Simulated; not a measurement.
C:
```
C
1.0
    3.55636     0.00000     0.00000
   -1.77818     3.07990     0.00000
    0.00000     0.00000     3.35726
C
6
Direct
  0.23240   0.46480   0.25000
  0.53520   0.76760   0.58333
  0.23240   0.76760   0.91667
  0.76760   0.53520   0.75000
  0.46480   0.23240   0.08333
  0.76760   0.23240   0.41667
```

Relaxed with PBEsol. Independent-particle spectrum: no excitons, no local fields, no scissors shift; 0.1 eV broadening; ε₁ of the summed bands alone.

**Question.** Tabulate the dielectric function from plane-wave PAW PBEsol.

**Answer.** 

```
E (eV)  ε₁ xx  ε₂ xx  ε₁ zz  ε₂ zz
------  -----  -----  -----  -----
0.0      5.33   0.00   5.40   0.00
0.3      5.33   0.00   5.40   0.00
0.6      5.35   0.00   5.41   0.00
0.9      5.36   0.00   5.43   0.00
1.2      5.39   0.00   5.46   0.00
1.5      5.42   0.00   5.50   0.00
1.8      5.47   0.00   5.54   0.00
2.1      5.52   0.00   5.59   0.00
2.4      5.58   0.00   5.66   0.00
2.7      5.65   0.00   5.73   0.00
3.0      5.74   0.00   5.82   0.00
3.3      5.84   0.00   5.92   0.00
3.6      5.95   0.00   6.04   0.00
3.9      6.09   0.00   6.18   0.00
4.2      6.24   0.00   6.34   0.00
4.5      6.43   0.00   6.53   0.00
4.8      6.66   0.00   6.77   0.00
5.1      6.94   0.02   7.06   0.00
5.4      7.27   0.05   7.49   0.04
5.7      7.70   0.10   7.85   0.28
6.0      8.30   0.27   8.35   0.64
6.3      8.89   0.52   8.47   0.83
6.6      9.88   1.25   9.04   0.90
6.9     10.09   2.17   9.65   1.33
7.2     10.96   3.54  10.39   1.82
7.5     10.22   5.29  11.22   2.46
7.8      9.08   6.46  12.91   4.56
8.1      7.69   5.22  11.42   5.66
8.4      8.18   5.40  13.62   7.22
8.7      8.14   6.07  10.04  10.71
9.0      8.26   6.29   9.16   9.95
9.3      9.28   7.01  10.93  11.29
9.6      8.58   9.56   5.59  18.23
9.9      7.74  10.18   0.24  13.10
10.2     7.16  12.25   0.87  10.14
10.5     2.58  14.03   0.70   9.91
10.8    -0.44  10.33   0.49   9.57
11.1     0.43   8.79  -0.18   8.34
11.4     0.39   7.38   0.95   8.06
11.7     1.66   7.36  -0.75   9.49
12.0     1.96   8.45  -1.24   8.01
```

With all bands, ε∞ without local fields is 5.54 (xx = yy), 5.62 (zz). DFPT, with local fields, gives 5.27 (xx = yy), 5.41 (zz).

Space group P6_122. The start of the workflow was typed in or built on a structure type; neither database checked (COD, Materials Project) lists it. It is not the phase usual at ambient conditions (space group No. 194, 227). The PBEsol relaxation kept the symmetry of its start; phonons on a q-mesh show no instability.

Potentials: the earlier of the program's two PAW sets. The files were generated under PBE; for other functionals the program regenerates the frozen cores, and for LDA and PBEsol the local potential too.
